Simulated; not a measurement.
The relaxed structure here is a generated cell of TiTe2: the first start was made by placing the elements on the sites of a structure type, and the end was not matched to a known phase here, so it may be hypothetical. Known forms of TiTe2 include space group No. 164.

A relaxed structure of TiTe$_{2}$. Space group P-31m (No. 162), AFLOW prototype AB2_hP9_162_ad_k (as in V2N). Calculation: PBE (plane waves to 420 eV, PAW, scalar-relativistic).

Space group P-31m (No. 162); a = b = 6.8705 Å, c = 6.1395 Å, α = β = 90.00°, γ = 120.00°

```
atom  site  symmetry       x       y       z
----  ----  --------  ------  ------  ------
Te      6k       ..m  0.3366  0.3366  0.2451
Ti      1a      -3.m  0.0000  0.0000  0.0000
Ti      2d       3.2  0.3333  0.6667  0.5000
```

| Quantity | Value |
|---|---|
| Volume per atom | 27.89 Å³ |
| Band gap | zero (metallic) |
| Density of states at the Fermi level | about 0.33 states/eV/atom (0.05 eV Fermi–Dirac broadening, 8×8×8 k-mesh) |
| Shortest distances | Te–Ti 2.76 Å |
| k-mesh | 8×8×8 |

Band energies at high-symmetry points (eV from the Fermi level; labels of this space group; no spin-orbit coupling), from −5 eV up to 1.7 eV:

```json
[
 {"point": "Γ", "energies": "-4.20 -3.83 -3.51 -3.51 -3.48 -3.48 -2.88 -2.88 -2.18 -2.18 -1.97 -1.90 -1.14 -1.14 0.15 0.26 0.26 0.46 0.46 0.55 0.55 0.65 1.14 1.29 1.36 1.36"},
 {"point": "M", "energies": "-4.77 -4.13 -3.87 -3.29 -3.16 -3.09 -3.03 -2.74 -2.61 -2.52 -2.23 -2.16 -1.58 -1.54 -1.36 -1.32 -0.55 -0.48 -0.07 0.36 0.42 1.06 1.09 1.17 1.37 1.54"},
 {"point": "K", "energies": "-4.15 -4.02 -4.02 -3.58 -3.58 -3.37 -2.89 -2.81 -2.81 -2.35 -2.35 -1.97 -1.29 -1.29 -1.25 -1.03 -0.65 -0.65 0.11 0.11 0.18 0.92 1.19 1.19 1.23 1.58 1.58"},
 {"point": "A", "energies": "-4.14 -4.14 -3.92 -3.92 -3.58 -3.51 -3.29 -3.02 -2.43 -2.43 -2.41 -2.29 -1.88 -1.88 -0.48 -0.48 0.01 0.01 0.31 0.31 0.69 0.93 0.97 0.97 1.10 1.31 1.31"},
 {"point": "L", "energies": "-4.71 -4.68 -4.08 -3.96 -3.29 -3.09 -2.51 -2.38 -2.14 -1.96 -1.66 -1.64 -1.63 -1.39 -1.20 -0.97 -0.52 -0.33 0.17 0.34 0.48 0.61 0.65 0.90 1.30 1.33 1.68"},
 {"point": "H", "energies": "-4.59 -4.32 -4.32 -3.79 -3.79 -3.47 -2.12 -2.11 -2.11 -2.06 -2.06 -1.76 -1.10 -0.97 -0.89 -0.89 -0.71 -0.71 0.24 0.24 0.44 0.49 0.49 1.04 1.20 1.61 1.61"},
 {"point": "H2", "energies": "-4.59 -4.32 -4.32 -3.79 -3.79 -3.47 -2.12 -2.11 -2.11 -2.06 -2.06 -1.76 -1.10 -0.97 -0.89 -0.89 -0.71 -0.71 0.24 0.24 0.44 0.49 0.49 1.04 1.20 1.61 1.61"}
]
```

No spin polarisation in the result.

The run could not lose the symmetry of its start: the end is stationary, and may be a saddle point rather than a minimum.
